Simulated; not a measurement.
## PaAs₃ in the AuCu3-type structure

Level of theory: DFT, PBEsol, scalar-relativistic, collinear spin; plane waves to 420 eV with PAW datasets, 8×8×8 k-mesh, Gaussian smearing of 0.05 eV; PAW files: the program's generated set soft_2.

```
CELL_PARAMETERS angstrom
4.24274 0.00000 0.00000
0.00000 4.24274 0.00000
0.00000 0.00000 4.24274
ATOMIC_POSITIONS crystal
Pa 0.00000 0.00000 0.00000
As 0.00000 0.50000 0.50000
As 0.50000 0.50000 0.00000
As 0.50000 0.00000 0.50000
```

This is a trial structure made by placing the elements on a prototype's sites, so it needn't be the stable form.

Magnetic state: non-magnetic, site spin moments none.

The cell has space group Pm-3m (read at 0.01 Å). In it the stress is -0.11, -0.11, -0.11, 0.00, 0.00, 0.00 GPa and the largest force component 0.000 eV/Å. Each change below starts from this cell, without further relaxation. Stress is in GPa, positive in compression, in the order xx, yy, zz, yz, xz, xy; energies are counted from the cell above and are free energies with the smearing's entropy, which match forces and stress in a metal.

Q: One atom was moved along a Cartesian axis, and these forces appeared. Which atom, and about how far?
```tsv
atom	Fx (eV/Å)	Fy	Fz
Pa1	0.000	-0.894	0.000
As2	0.000	0.455	0.000
As3	0.000	0.455	0.000
As4	0.000	-0.015	0.000
```

A: Atom 1 (Pa) is moved by 0.12 Å along y; the energy changes by 53.4 meV per cell.

Q: What stress follows from an engineering strain of -1 % in xz, atoms carried along?

A: -0.07, -0.13, -0.07, 0.00, 0.57, 0.00 GPa; the energy changes by 1.3 meV per cell.
The change of the stress over the strain gives a clamped-atom stiffness of about 57 GPa for this component.
In a harmonic crystal the energy would rise by V(½Cε² − σ₀ε), with σ₀ the stress of the unstrained cell, = 1.4 meV, which matches.

For elements this heavy, spin–orbit coupling would shift levels and gaps; it isn't included here. The starting moments died out; a magnetic state reached from other starts isn't excluded.

Timing: 3 timed runs behind this (inputs of 4 atoms) took 23 to 32 s of wall time each, on 4 threads (processor not recorded). Launch command: `dft run input.yaml --threads 4 --pin off --max-ram 4096MiB --backend cpu --events-out ev --progress --plain --runs-dir out`. The program was a development build.
